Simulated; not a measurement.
**PaNiC2, relaxed from a CeNiC2-type start to space group C2 (read at 0.02 Å)**

Method: PBE+U (U_eff = 3 eV on Pa 5f), scalar-relativistic; collinear spin; PAW, 420 eV, 4×6×6 k-mesh, Gaussian smearing of 0.05 eV. The datasets are the program's generated set soft_2.

```
Pa Ni C
1.0
     3.81116    0.04027    0.00000
     0.02271    2.23254    3.06641
    -0.02271   -2.23254    3.06641
Pa Ni C
1 1 2
Direct
  0.00000 0.00812 0.00812
  0.50000 0.39429 0.39429
  0.45332 0.54826 0.85213
  0.54668 0.85213 0.54826
```

This is a trial structure made by placing the elements on a prototype's sites, so it needn't be the stable form.

Starting moments: Pa 0.9; Ni 0.1 μB on each such atom, all parallel.

Two runs on this cell, alike but for how the open shells were started and searched, both converged. The ends of their outputs, energies left out:

Run A:

```
Magnetization: 1.0264 μB (20.0132 up, 18.9868 down)
Absolute magnetization: 1.1258 μB (∫|ρ↑−ρ↓|, with the PAW one-centre terms)
Per-site moments (μB) at R_I (Å): [(0.84564, 1.08353), (-0.00016, 0.80967), (-0.00954, 0.58158), (-0.00954, 0.58158)]
Entropy (-TS):   -0.000516 eV (-0.129 meV/atom)
Fermi energy:    16.629553 eV
--- Stress (GPa, compression-positive) ---
       -0.354853      -0.054378       0.000000
       -0.054243       0.109713       0.000000
        0.000000       0.000000      -0.097840
  P = ⅓ Tr σ = -0.1143 GPa (-1.143 kbar)
--- Löwdin populations: 4 sites ---
  site symbol       q [e]    m [muB]
     0     Pa     12.8204     1.0729
     1     Ni     17.2072    -0.0028
     2      C      4.4065    -0.0233
     3      C      4.4065    -0.0233
--- Occupation matrices: 1 shell (run DFT+U table (all-electron-ortho-atomic); ε = 6.20e-3) ---
  Pa0 f_5F up     Tr n = 1.2622  λ = 0.029 0.034 0.041 0.045 0.084 0.088 0.941  [2× z3 0.37 A(0.50) | 2× z(x2-y2) 0.34 A(0.50) | 2× xyz 0.43 A(0.50) | yz2 0.44 B(1.00)]
  Pa0 f_5F dn     Tr n = 0.2907  λ = 0.021 0.025 0.027 0.034 0.042 0.065 0.076  [3× yz2 0.31 B(0.67) | z(x2-y2) 0.63 A(1.00) | y(3x2-y2) 0.90 B(1.00) | xz2 0.76 B(1.00) | xyz 0.90 A(1.00)]
```

Run B:

```
Magnetization: 1.0264 μB (20.0132 up, 18.9868 down)
Absolute magnetization: 1.1154 μB (∫|ρ↑−ρ↓|, with the PAW one-centre terms)
Per-site moments (μB) at R_I (Å): [(0.80018, 1.08353), (0.05306, 0.80967), (-0.00971, 0.58158), (-0.00971, 0.58158)]
Entropy (-TS):   -0.000615 eV (-0.154 meV/atom)
Fermi energy:    16.649528 eV
--- Stress (GPa, compression-positive) ---
       -1.241183      -0.584564       0.000000
       -0.584519      -0.977992       0.000000
        0.000000       0.000000      -0.086683
  P = ⅓ Tr σ = -0.7686 GPa (-7.686 kbar)
--- Löwdin populations: 4 sites ---
  site symbol       q [e]    m [muB]
     0     Pa     12.8285     1.0229
     1     Ni     17.2064     0.0459
     2      C      4.4026    -0.0228
     3      C      4.4026    -0.0228
--- Occupation matrices: 1 shell (run DFT+U table (all-electron-ortho-atomic); ε = 6.88e-3) ---
  Pa0 f_5F up     Tr n = 1.2056  λ = 0.029 0.035 0.035 0.052 0.063 0.090 0.901  [3× z3 0.30 B(0.67) | xyz 0.50 A(1.00) | y(3x2-y2) 0.75 B(1.00) | xz2 0.69 B(1.00) | z(x2-y2) 0.57 A(1.00)]
  Pa0 f_5F dn     Tr n = 0.3030  λ = 0.024 0.025 0.033 0.035 0.047 0.068 0.071  [2× yz2 0.44 A(0.50) | 2× x(x2-3y2) 0.37 A(0.50) | y(3x2-y2) 0.88 B(1.00) | 2× xyz 0.48 A(0.50)]
```

Which run ended in a state above the other, and by how much?

Run B, by 6.9 meV/atom. In the program's symmetry labels (of the site's group or the nearest higher one, in the neighbours' frame), the partly filled channel of Pa holds 1.0 in A in the higher state and 1.1 in B in the lower.

How was each started, and what does that suggest?

The higher one: from atoms, symmetry kept, no search for lower states. The lower one: carried from the relaxation. That state was reached by 1 of 4 converged starts: carried from the relaxation. Convergence alone doesn't show that the lowest state was found, so several starts are run and the lowest energy is kept.

λ are the eigenvalues of the shell's occupation matrix; the brackets give the leading real orbital and the representation of each set, with weights.

For elements this heavy, spin–orbit coupling would shift levels and gaps; it isn't included here. Site moments are of spin, integrated over atomic spheres. A U this large suits insulating oxides and halides; in metallic or weakly ionic compounds it tends to overlocalise the f shell and to swell the cell, often by several per cent. Moments, order and f weight that it makes in a metal aren't predictions. The k-mesh is coarse, so small energy differences aren't converged.

Run times: 3 of the runs behind this (PBE+U single point; inputs of 4 atoms) took 8.2 to 39 s of wall time each, on 2 threads (processor not recorded). Launch command: `dft run input.yaml --threads 2 --pin off --max-ram 3072MiB --backend cpu --events-out ev --progress --plain --runs-dir out`. The program was a development build.
